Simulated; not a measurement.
# GaB₂Sb₃ and its competing phases

Computed with DFT PBE, scalar-relativistic, plane waves, PAW. All cells share a 420 eV cutoff and Γ-centred k meshes spaced at most about 0.3 Å⁻¹ (about 0.25 or finer for metals, 2π included). No spin polarisation.

Energies over the elements count from the elements' standard structures at the same level, with no fitted energy shifts.

All energies are static (0 K, no zero-point motion). These runs have no spin–orbit coupling, which can matter for Sb.

The competitors are the elements and 3 reference phases of this chemical system (from databases or known types: Ga3Sb, GaSb, GaSb3), relaxed at the same level; other known phases may be missing.

The candidate was reached from: Ga and B ordered on wurtzite sites.

```cif
data_structure
_symmetry_space_group_name_H-M 'P 1'
_symmetry_Int_Tables_number 1
_cell_length_a 6.8019
_cell_length_b 6.8019
_cell_length_c 6.4497
_cell_angle_alpha 90.000
_cell_angle_beta 90.000
_cell_angle_gamma 60.007
_cell_volume 258.44
loop_
_atom_site_label
_atom_site_type_symbol
_atom_site_fract_x
_atom_site_fract_y
_atom_site_fract_z
_atom_site_occupancy
Ga1 Ga 0.33101 0.66899 0.00080 1
Ga2 Ga 0.66899 0.33101 0.50079 1
B1 B 0.67185 0.98355 0.99890 1
B2 B 0.01645 0.32815 0.99890 1
B3 B 0.98355 0.67185 0.49890 1
B4 B 0.32815 0.01645 0.49890 1
Sb1 Sb 0.28969 0.71031 0.40714 1
Sb2 Sb 0.66051 0.96961 0.35948 1
Sb3 Sb 0.03039 0.33949 0.35948 1
Sb4 Sb 0.96961 0.66051 0.85948 1
Sb5 Sb 0.33949 0.03039 0.85948 1
Sb6 Sb 0.71031 0.28969 0.90714 1
```

The lowest competing mixture at this composition:

| phase | space group | source | share of atoms | ΔE_f (eV/atom) |
| --- | --- | --- | --- | --- |
| B | - | element | 0.3333 | 0.000 |
| Sb | - | element | 0.3333 | -0.0015 |
| GaSb | F-43m (No. 216) | COD | 0.3333 | -0.166 |

The lowest database cell of Sb (-0.0015) lies slightly below the reference, hence the non-zero entry.

**Question.** What are the hull's energy here, the candidate's formation energy and its margin?

**Answer.** The hull lies at -0.056 eV/atom, the weighted sum of the last column. The candidate has 0.265 eV/atom, which is 0.32 eV/atom above it. The candidate matches no cell in the subsets of the Crystallography Open Database and the Materials Project at hand. A phase this far over the hull is unlikely to be made.
